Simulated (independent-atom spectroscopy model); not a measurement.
**X-ray reflectivity of CdTe / GaAs**

Calculated: specular X-ray reflectivity by Parratt recursion with Névot-Croce roughness and Henke factors; no beam divergence or background; θ is the grazing angle of incidence, not 2θ. Photon energy 17479.3 eV; layers from the top.

| layer | density (g/cm³) | thickness (nm) | roughness of its top (nm) |
| --- | --- | --- | --- |
| CdTe | 5.85 | 4.85 | 0.11 |
| GaAs | 5.32 | substrate | 0.78 |

(θ (°), log₁₀ R): (0.100, -0.03), (0.150, -0.42), (0.200, -1.41), (0.250, -1.94), (0.300, -2.34), (0.350, -2.66), (0.400, -2.91), (0.450, -3.12), (0.500, -3.30), (0.550, -3.47), (0.600, -3.63), (0.650, -3.79), (0.700, -3.93), (0.750, -4.06), (0.800, -4.17), (0.850, -4.28), (0.900, -4.38), (0.950, -4.48), (1.000, -4.58), (1.050, -4.67), (1.100, -4.76), (1.150, -4.84), (1.200, -4.92), (1.250, -5.00), (1.300, -5.07), (1.350, -5.15), (1.400, -5.22), (1.450, -5.29), (1.500, -5.35), (1.550, -5.42), (1.600, -5.48), (1.650, -5.54), (1.700, -5.60), (1.750, -5.66), (1.800, -5.72), (1.850, -5.78), (1.900, -5.83), (1.950, -5.89), (2.000, -5.94), (2.050, -5.99), (2.100, -6.05), (2.150, -6.10), (2.200, -6.15), (2.250, -6.20), (2.300, -6.25), (2.350, -6.30), (2.400, -6.35), (2.450, -6.40), (2.500, -6.44), (2.550, -6.49), (2.600, -6.54), (2.650, -6.58), (2.700, -6.63), (2.750, -6.67), (2.800, -6.72), (2.850, -6.76), (2.900, -6.81), (2.950, -6.85), (3.000, -6.90), (3.050, -6.94)

The reflectivity stays below one half from 0.15° on. Away from its ends the grid shows no minima deeper than 0.02 in log₁₀ R, and log₁₀ R is -6.9 at 3.05°.
